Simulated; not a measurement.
Consider the following.

AlN (rock salt, space group No. 225), a = b = c = 4.0365 Å, α = β = γ = 90.00°; the cell used has 2 atoms.

This is the r²SCAN-relaxed structure.

**Question.** All from r²SCAN in a plane-wave PAW code, unless another level is named. Give the Bader charges.

**Answer.** Al +2.54, N -2.54 e.

Space group Fm-3m (rock salt). This is a known high-pressure phase of the composition, computed here at zero pressure and temperature. The cell was relaxed with r²SCAN under the symmetry of its start; its stability against distortions is not shown here. The volume moved by -17 % from the start of the relaxation.

Potentials: the earlier of the program's two PAW sets. The files were generated under PBE; for other functionals the program regenerates the frozen cores, and for LDA and PBEsol the local potential too.
